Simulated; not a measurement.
TlBr:
Space group Pm-3m (No. 221); a = b = c = 3.991 Å, α = β = γ = 90.00°

```tsv
atom	site	symmetry	x	y	z
Tl	1a	m-3m	0.0000	0.0000	0.0000
Br	1b	m-3m	0.5000	0.5000	0.5000
```

Relaxed with the unnamed program at the r²SCAN+D4 level (PAW). Indices refer to the conventional cell of Pm-3m, a = b = c = 3.9912 Å, α = β = γ = 90.00°.

Q: Simulate the powder diffraction pattern (neutron, λ = 1.5401 Å; lines above 1 %) up to 2θ = 90°.

A: Simulated powder pattern, neutron, λ = 1.5401 Å (kinematic, ideal powder, no thermal factors, coherent scattering alone; the 30 strongest lines at most, above 1 %, up to 2θ = 90°):

| 2θ (°) | d (Å) | I/Imax (%) | hkl |
|---|---|---|---|
| 22.25 | 3.991 | 1.6 | (100) |
| 31.67 | 2.822 | 100 | (110) |
| 45.40 | 1.996 | 26 | (200) |
| 51.11 | 1.785 | 1.4 | (210) |
| 56.41 | 1.629 | 73 | (211) |
| 66.15 | 1.411 | 29 | (220) |
| 70.73 | 1.330 | 1.1 | (221)+(300) |
| 75.20 | 1.262 | 49 | (310) |
| 83.88 | 1.152 | 14 | (222) |

Symmetry was held in the r²SCAN+D4 relaxation; phonons on a q-mesh show no instability. Scalar-relativistic: spin–orbit coupling is off unless named, which matters more the heavier the elements.

Potentials: the later of the program's two PAW sets.
